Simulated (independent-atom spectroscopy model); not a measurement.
# X-ray reflectivity of Ni / Hf / GaN

Model calculation of the specular X-ray reflectivity by Parratt recursion with Névot-Croce roughness and Henke factors; no beam divergence or background; θ is the grazing angle of incidence, not 2θ. Photon energy 17479.3 eV; layers from the top.

| layer | density (g/cm³) | thickness (nm) | roughness of its top (nm) |
| --- | --- | --- | --- |
| Ni | 8.26 | 8.17 | 0.26 |
| Hf | 12.89 | 31.1 | 0.11 |
| GaN | 6.15 | substrate | 0.14 |

(θ (°), log₁₀ R): (0.060, -0.01), (0.070, -0.01), (0.080, -0.02), (0.090, -0.02), (0.100, -0.02), (0.110, -0.02), (0.120, -0.03), (0.130, -0.03), (0.140, -0.04), (0.150, -0.04), (0.160, -0.05), (0.170, -0.07), (0.180, -0.09), (0.190, -0.12), (0.200, -0.20), (0.210, -0.42), (0.220, -1.11), (0.230, -1.91), (0.240, -1.88), (0.250, -1.61), (0.260, -1.82), (0.270, -1.42), (0.280, -1.38), (0.290, -1.67), (0.300, -1.65), (0.310, -1.47), (0.320, -1.57), (0.330, -1.92), (0.340, -2.00), (0.350, -1.82), (0.360, -1.88), (0.370, -2.28), (0.380, -2.72), (0.390, -2.39), (0.400, -2.32), (0.410, -2.70), (0.420, -3.68), (0.430, -2.84), (0.440, -2.57), (0.450, -2.76)

The reflectivity stays below one half from 0.21° on. Away from its ends the grid shows 6 minima deeper than 0.02 in log₁₀ R, and log₁₀ R is -2.8 at 0.45°.
